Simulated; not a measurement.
# Property card for SnGeO₃

SnGeO₃:
```cif
data_GeO3Sn
_chemical_formula_sum 'Ge1 Sn1 O3'
_space_group_name_H-M_alt 'P4mm'
_space_group_IT_number 99
_space_group_name_Hall 'P 4 -2'
_cell_length_a 3.63236
_cell_length_b 3.63236
_cell_length_c 4.66668
_cell_angle_alpha 90.000
_cell_angle_beta 90.000
_cell_angle_gamma 90.000
loop_
_atom_site_label
_atom_site_type_symbol
_atom_site_symmetry_multiplicity
_atom_site_Wyckoff_symbol
_atom_site_fract_x
_atom_site_fract_y
_atom_site_fract_z
_atom_site_occupancy
Ge1 Ge 1 b 0.50000 0.50000 0.49386 1
Sn1 Sn 1 a 0.00000 0.00000 0.02647 1
O1 O 1 b 0.50000 0.50000 0.86767 1
O2 O 2 c 0.00000 0.50000 0.35900 1
```

Space group P4mm (No. 99); conventional cell a = b = 3.632 Å, c = 4.667 Å, α = β = γ = 90.00°.

Method: PBEsol in a plane-wave PAW code. The cell and atoms are relaxed at this level. Other levels are named where they apply.

Cell and energy:

```json
{
 "volume_per_atom": "12.31 Å³",
 "density": "6.45 g/cm³",
 "Formation energy from the elements (no fitted shifts)": "-1.36 eV/atom"
}
```

Electronic structure:

```json
{
  "electronic_character": "metallic (no gap)",
  "Density of states at the Fermi level": "0.11 states/eV per atom (mean over ±0.08 eV)",
  "Gap with spin–orbit coupling": "none (metallic)"
}
```

Mechanics:

```json
{
 "Bulk modulus (Birch–Murnaghan fit)": "82.7 GPa",
 "Pressure derivative B′": "5.3"
}
```

Phonons:

```json
{
 "highest_zone_centre_frequency": "695 cm⁻¹",
 "zone_centre_stability": "no imaginary mode at Γ"
}
```

A made-up cell: these elements were put on the sites of a structure type; neither database checked (COD, Materials Project) lists it. Whether it is the stable phase at ambient conditions was not checked. The PBEsol relaxation kept the symmetry of its start. As this level gives no gap, phonon frequencies hold no LO–TO term and depend on the k-mesh and smearing (Fermi–Dirac, 0.1 eV here). The references are the lowest solids computed at this level, not always the standard phases (solids in place of the gases). Spin–orbit coupling is left out wherever it is not named.

Potentials: the earlier of the program's two PAW sets. The files were generated under PBE; for other functionals the program regenerates the frozen cores, and for LDA and PBEsol the local potential too.
